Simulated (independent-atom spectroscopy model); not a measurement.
# SrLi₂SnS₄: photoelectron survey

Material: SrLi₂SnS₄, density 3.296 g/cm³ (from a cell in the Crystallography Open Database). Peak areas are calculated for a homogeneous solid (computed cross sections, dipole angular factors, TPP-2M paths, tabulated binding energies of the elements, no chemical shifts). The TPP-2M gap parameter is set to 0, which shortens the paths if the solid is an insulator. At this photon energy non-dipole terms are ignored and TPP-2M is extrapolated. Listed are full shells bound by more than 14 eV, with kinetic energy above 150 eV and area above 1 % of the strongest (a doublet is listed only if both partners pass the cuts on binding and kinetic energy, and then whole if its stronger partner passes 1 %); Auger lines and the 2s levels of N, O and F are left out, and shallow levels are bands in real solids.

Input settings:

```yaml
task: "xps"
elements: ["Sr", "Li", "Sn", "S"]
counts: [1, 2, 1, 4]
density: 3.296   # g/cm^3
photon_energy: 9251.7   # eV
source_analyser_angle: 45   # deg
valence_electrons: 32
tpp_gap_parameter: 0.0   # eV
```

Conditions: photon energy 9251.7 eV, 45° between source and analyser.

Peaks as binding energy (eV) (assignment, relative intensity): 38.9 (Sr 4s, 1.0), 83.6 (Sn 4p, 6.3), 137.1 (Sn 4s, 3.4), 162.5 (S 2p3/2, 1.5), 163.6 (S 2p1/2, 0.76), 230.9 (S 2s, 8.6), 270.0 (Sr 3p3/2, 6.0), 280.3 (Sr 3p1/2, 3.4), 358.7 (Sr 3s, 6.8), 484.9 (Sn 3d5/2, 5.3), 493.2 (Sn 3d3/2, 3.8), 714.6 (Sn 3p3/2, 20.8), 756.5 (Sn 3p1/2, 12.1), 884.7 (Sn 3s, 15.4), 1940.0 (Sr 2p3/2, 33.8), 2007.0 (Sr 2p1/2, 19.0), 2216.0 (Sr 2s, 33.3), 2472.0 (S 1s, 100.0), 3929.0 (Sn 2p3/2, 87.7), 4156.0 (Sn 2p1/2, 49.9), 4465.0 (Sn 2s, 47.7).

No peak is listed for Li: its lines are not excited, lie outside the range or fall under the cut.
